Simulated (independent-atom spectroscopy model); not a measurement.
Calculated by the mixture rule from the Elam, Ravel and Sieber tables (narrow beam). Densities come from database cells, mostly DFT-relaxed, and some compounds are hypothetical. Photon energy 100 keV.

Question: Order these materials by narrow-beam half-value layer (mm), smallest first.
A. Er₃GaCoS₇ (5.962 g/cm³)
B. Si₃Mo₅ (8.261 g/cm³)
C. SmOF (7.225 g/cm³)
D. SrCd₂Ge₂ (6.285 g/cm³)
E. Mn₄SiTeCl₂O₇ (3.984 g/cm³)
F. Er₅Si₃ (8.125 g/cm³)

Answer: F (0.258), C (0.403), A (0.516), B (0.875), D (1.02), E (2.85).
